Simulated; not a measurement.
**antiCdI2-structured Cm₂C**

Computed with an electronic-structure code (plane waves, PAW, 420 eV cutoff): PBE+U (U_eff = 4 eV on Cm 5f), scalar-relativistic, collinear spin, 10×10×6 k-mesh, Gaussian smearing of 0.05 eV; PAW files: the program's generated set soft_2.

```cif
data_structure
_symmetry_space_group_name_H-M 'P 1'
_symmetry_Int_Tables_number 1
_cell_length_a 3.6715
_cell_length_b 3.6715
_cell_length_c 6.3314
_cell_angle_alpha 90.000
_cell_angle_beta 90.000
_cell_angle_gamma 120.000
_cell_volume 73.91
loop_
_atom_site_label
_atom_site_type_symbol
_atom_site_fract_x
_atom_site_fract_y
_atom_site_fract_z
_atom_site_occupancy
Cm1 Cm 0.33333 0.66667 0.21913 1
Cm2 Cm 0.66667 0.33333 0.78087 1
C1 C 0.00000 0.00000 0.00000 1
```

The start was a prototype's sites filled with these elements, not a measured cell.

The geometry is fixed. Moments are started on Cm in several ways. Signs follow the order of those atoms. q is the propagation vector of an order in a doubled cell, in units of this cell's reciprocal vectors; doubled cells take an equivalent mesh or are counted from a ferromagnetic run in the same cell, unless said otherwise. Energies count from the first row, the state in which the cell was relaxed.

The starts:
- ferromagnetic
- no spin polarisation
- antiferromagnetic in the cell, signs +-
- antiparallel, q = (0, 0, 1/2), signs ++--
- antiparallel, q = (0, 1/2, 0), signs ++--

(1) Which start ends lowest?

Answer:

(1) Lowest: ferromagnetic.

```tsv
start	largest typed moment (μB)	ΔE (meV/atom)	gap on the mesh (eV)	P (GPa)	final spin moments (μB)
ferromagnetic	7.36*	0.0	metal	0.0	Cm 6.69; C -0.17
no spin polarisation	0.00	4281.2	metal	-0.1	none
antiferromagnetic in the cell, signs +-	7.00*	53.7	metal	-0.8	Cm 6.61, -6.61
antiparallel, q = (0, 0, 1/2), signs ++--	7.00*	45.0	metal	-0.7	Cm 6.63, -6.63
antiparallel, q = (0, 1/2, 0), signs ++--	7.00*	40.3	metal	-0.8	Cm 6.61, -6.61
```

A star marks runs that didn't start from the typed moments alone: they went on from the state of an earlier run.

The program noted a lower state or an instability beside: antiferromagnetic in the cell, signs +-; antiparallel, q = (0, 0, 1/2), signs ++--; antiparallel, q = (0, 1/2, 0), signs ++--. The lower rows of the table may be what it saw.

The atoms aren't at rest in: antiferromagnetic in the cell, signs +- (forces up to 0.14 eV/Å); antiparallel, q = (0, 0, 1/2), signs ++-- (forces up to 0.17 eV/Å); antiparallel, q = (0, 1/2, 0), signs ++-- (forces up to 0.17 eV/Å), so relaxing would lower these rows.

The cell was relaxed in the state of the first row, and its shape doesn't suit: antiferromagnetic in the cell, signs +- (uneven stress of 2.4 GPa); antiparallel, q = (0, 0, 1/2), signs ++-- (uneven stress of 1.7 GPa); antiparallel, q = (0, 1/2, 0), signs ++-- (uneven stress of 2.2 GPa).

The row without spin polarisation prices the pairing of the open shell's electrons, in one of several fillings that the shell can take under U, not a magnetic ordering energy.

Only orders that fit these small cells were tried, so the real crystal's order may be another.

Scalar-relativistic only: spin–orbit splittings of the heavy atoms' levels are missing. Site moments are of spin, integrated over atomic spheres.

A lower state of the open shells can't be excluded.

Cost: 7 of the runs behind this (inputs of 3 to 6 atoms) took 14 to 77 s of wall time each (median 31 s), on 2 threads of Arm Neoverse V1. Of these: PBE+U single point (5 runs, 3 to 6 atoms), 14 to 77 s each; PBE+U fixed-volume relaxation (3 atoms), 52 s. Launch command: `dft run input.yaml --threads 2 --pin off --max-ram 3072MiB --backend cpu --events-out ev --progress --plain --runs-dir out`. Each time covers all that its run computed. The hosts were shared, so the times are rough. The program was a development build.
